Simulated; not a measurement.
## K3RuAu: settings compared

Run with:

```bash
dft run input.yaml --threads 1 --pin off --max-ram 2560MiB --backend cpu --events-out ev --progress --plain --runs-dir out
```

input.yaml:

```yaml
crystal:
  lattice:
    - [5.34669419, 0.0, 0.0]
    - [0.0, 5.34669419, 0.0]
    - [0.0, 0.0, 5.34669419]
  atoms:
    - { symbol: Au, position: [0.0, 0.0, 0.0] }
    - { symbol: Ru, position: [0.5, 0.5, 0.5] }
    - { symbol: K, position: [0.5, 0.5, 0.0] }
    - { symbol: K, position: [0.0, 0.5, 0.5] }
    - { symbol: K, position: [0.5, 0.0, 0.5] }
  symmetry: { tolerance: 0.0003 }
kpoints:
  mp_grid: { grid: [4, 4, 4], shift: [0, 0, 0] }
magnetization:
  spin_polarized: false
scf:
  occupations: { method: fermi_dirac }
hamiltonian:
  pseudopotentials: { kind: paw }
  xc: r2scan
basis:
  ecutwfc: 500
output:
  forces: true
  stress: true
  eigenvalues: true
relax:
  max_steps: 40
  cell: {}
```

Origin of the cell: a known structure type with other elements, at an estimated volume, so it need not be a known compound.

The smearing width isn't typed, so it takes its default of 0.1 eV.

Output of this run (shortened):

```
Pseudopotentials: kind: paw
Pseudopotential: Au, paw, valence charge 19, recommended cutoff 500 eV (meta_gga), Au.paw
Pseudopotential: Ru, paw, valence charge 16, recommended cutoff 500 eV (meta_gga), Ru.paw
Pseudopotential: K, paw, valence charge 9, recommended cutoff 500 eV (meta_gga), K.paw
Functional definition: r2SCAN
  exchange = r2scan_x(k0 = k0, k1 = k1, a1 = a1)
  correlation = r2scan_c
Crystal: 5 atoms, lattice volume = 152.847 Å³
Basis set: ecut = 500 eV, 3887 PW (Γ), exchange–correlation on 160×160×160 points (64 copies of the dense FFT grid, shifted against one another)
Bands: 38, of which v1, the nominal top of the filled ones, is band 31 counted from 1 (30 counted from 0)
Symmetry: 48 space group operations
[… 11 lines left out …]
Initial density: superposition of atomic densities (neutral atoms: chi_scale 0, normalization atom), corrected by the library's trained network
Functional: x = r2scan, c = r2scan; τ floored in thin density (d = 2e-4 eV/Å³)
SCF iter   1: F=—  HF=-23676.224220 eV  Δρ=7.19e-3  dr2=8.12e-2  dr2_τ=4.54e-2  defer=1
SCF iter   2: F=—  HF=-23676.334431 eV  Δρ=7.71e-3  dr2=1.17e-1  dr2_τ=1.04e-2  defer=3
SCF iter   3: F=—  HF=-23676.310193 eV  Δρ=2.09e-3  dr2=8.97e-3  dr2_τ=1.01e-3  defer=3
SCF iter   4: F=—  HF=-23676.309409 eV  Δρ=8.54e-4  dr2=1.05e-3  dr2_τ=3.75e-4  defer=3
SCF iter   5: F=—  HF=-23676.309525 eV  Δρ=3.17e-4  dr2=2.65e-4  dr2_τ=2.32e-5  defer=3
SCF iter   6: F=—  HF=-23676.309515 eV  Δρ=1.09e-4  dr2=3.17e-5  dr2_τ=4.05e-7  defer=3
SCF iter   7: F=—  HF=-23676.309511 eV  Δρ=2.42e-5  dr2=1.40e-6  dr2_τ=2.91e-8  defer=3
SCF iter   8: F=—  HF=-23676.309512 eV  Δρ=6.75e-6  dr2=1.12e-7  dr2_τ=3.65e-9  defer=3
SCF iter   9: F=-23676.309512 eV  HF=-23676.309512 eV  Δρ=1.10e-6  dr2=1.96e-9  dr2_τ=1.31e-10
relax step   1: F+E_penalty+E_count = -23676.309512 eV  Δ(F+E_penalty+E_count) = +0.000e0 eV  max|allowed force component| = 0.0 eV/Å  Δτ_max = 0.0000 Å  P = +2.617 GPa  Ω = 152.847 Å³  (9 SC […]
relax step   2: F+E_penalty+E_count = -23676.438021 eV  Δ(F+E_penalty+E_count) = -1.285e-1 eV  max|allowed force component| = 0.0 eV/Å  Δτ_max = 0.0000 Å  P = +1.643 GPa  Ω = 162.780 Å³  ener […]
relax step   3: F+E_penalty+E_count = -23676.555978 eV  Δ(F+E_penalty+E_count) = -1.180e-1 eV  max|allowed force component| = 0.0 eV/Å  Δτ_max = 0.0000 Å  P = +0.413 GPa  Ω = 182.773 Å³  ener […]
relax step   4: F+E_penalty+E_count = -23676.566816 eV  Δ(F+E_penalty+E_count) = -1.084e-2 eV  max|allowed force component| = 0.0 eV/Å  Δτ_max = 0.0000 Å  P = +0.086 GPa  Ω = 190.635 Å³  ener […]
relax step   5: F+E_penalty+E_count = -23676.567141 eV  Δ(F+E_penalty+E_count) = -3.249e-4 eV  max|allowed force component| = 0.0 eV/Å  Δτ_max = 0.0000 Å  P = +0.007 GPa  Ω = 192.804 Å³  ener […]
relax step   6: F+E_penalty+E_count = -23676.575984 eV  Δ(F+E_penalty+E_count) = -8.843e-3 eV  max|allowed force component| = 0.0 eV/Å  Δτ_max = 0.0000 Å  P = +0.019 GPa  Ω = 192.804 Å³  stress off target by 1.91e-2 GPa […]
SCF 6 converged in 10 iterations: F = -23676.575984 eV  dr2 = 6.34e-12
basis re-selected at this cell: Δ(F+E_penalty+E_count) = -8.843e-3 eV, ΔP = +0.012 GPa vs the last step (what re-selecting the basis moved, of the pressure what is left beyond the Pulay corre […]
SCF converged after 10 iterations
Free energy (F): -23676.575984 eV
Harris-Foulkes:  -23676.575984 eV  (|F-HF|=3.64e-12)
Internal energy: -23676.402643 eV  (E = F + TS)
E sigma→0 (E₀):  -23676.489313 eV
Entropy (-TS):   -0.173341 eV (-34.668 meV/atom)
Fermi energy:    4.816036 eV
--- Per-component energies (eV) ---
  E_band       = -1146.881791
  E_kinetic    = 1891.834905
  E_local      = -7846.465335  (includes V_loc(G=0)·N_el)
  E_nonlocal   = 465.198330
  E_hartree    = 3042.090847
  E_xc         = -799.684462
  E_vxc        = -1128.451734  (∫ρ·V_xc dr)
  E_paw        = -15578.633111  (= ΣΔE_a)
  E_vpaw       = -688.077213  (= ΣTr[D̂ρ^β])
  E_aug_tail   = 0.000808  (compensation charges beyond the density's cutoff)
  E_vtau       = 74.896572  (kinetic-family band-sum trace: ∫τ·v_τ [+ j·A + Jᵃ·Aᵃ] dr)
  E_ewald      = -4849.668792
  E_core_change = -1.075835  (= ΣΔE_core)
  E_smearing   = -0.173341  (= −TS)
  Σ components = -23676.575984   (vs F -23676.575984, Δ=0.00e0)
--- Forces (eV/Å), atoms counted from 1 ---
  atom   1  Au    -0.000000     0.000000     0.000000
  atom   2  Ru    -0.000000    -0.000000    -0.000000
  atom   3  K     -0.000000    -0.000000     0.000000
  atom   4  K     -0.000000    -0.000000     0.000000
  atom   5  K      0.000000    -0.000000    -0.000000
  max |Σ_I F_I| component: 0.0 eV/Å
--- Stress (GPa, compression-positive) ---
        0.019115      -0.000000      -0.000000
       -0.000000       0.019115       0.000000
       -0.000000       0.000000       0.019115
  P = ⅓ Tr σ = 0.0191 GPa (0.191 kbar)
--- Relaxed structure (5 steps of the walk, 5 accepted, 1 SCFs on fresh bases) ---
  F+E_penalty+E_count = -23676.575984 eV   max|allowed force component| = 0.0 eV/Å   (the final SCF, on the basis selected at the relaxed cell)
  cell:  # Å, volume = 192.8044 Å³
    - [5.777044, 0.0, 0.0]
    - [0.0, 5.777044, 0.0]
    - [0.0, 0.0, 5.777044]
  atoms:
    - { symbol: Au, position: [0.0, 0.0, 0.0] }
    - { symbol: Ru, position: [0.5, 0.500000, 0.5] }
    - { symbol: K, position: [0.5, 0.500000, 0.0] }
    - { symbol: K, position: [0.0, 0.500000, 0.5] }
    - { symbol: K, position: [0.5, 0.0, 0.5] }
```

The same input was run again with these changes:

1. `scf.occupations.width` default → 0.05; `crystal.symmetry` { tolerance: 0.0003 } → { detect: false }
2. `scf.algorithm` default → density_mixing; `basis.ecutrho_ratio` default → 12; `hamiltonian.dispersion` default → d3bjatm
3. `hamiltonian.hubbard` default → { sites: [{ species: Au, l: d, u_eff: 3.0 }], double_counting: fll }; `scf.mixing.algorithm` default → broyden; `scf.mixing.beta` default → 0.5; `scf.mixing.ndim` default → 16; `scf.n_extra_bands` default → 32
4. `scf.occupations.method` fermi_dirac → tetrahedron

```csv
run,end,SCF iterations,volume (Å³/atom),max force component (eV/Å),moment (μB),ΔE(σ→0) (meV/atom)
base,converged,50,38.56,0.000,–,0
1,cut by time,131,–,–,–,–
2,converged,48,36.47,0.000,–,–
3,converged,75,38.84,0.000,–,–
4,converged,74,38.04,0.000,–,-0.86
```

Energies are compared only where functional, datasets, charge and starting cell are the same.

Caveats of the base run: no moments, though an odd count or open d shells may carry them; no spin-orbit coupling, though heavy elements are present; the relaxation held the start's symmetry, so the end may be a saddle point.

Run 4: forces and stress under tetrahedra may miss the slope of the energy.

The base run took 53 s on 1 thread of Arm Neoverse V2, on a shared host, peak memory 0.87 GiB, from the program's own first density.
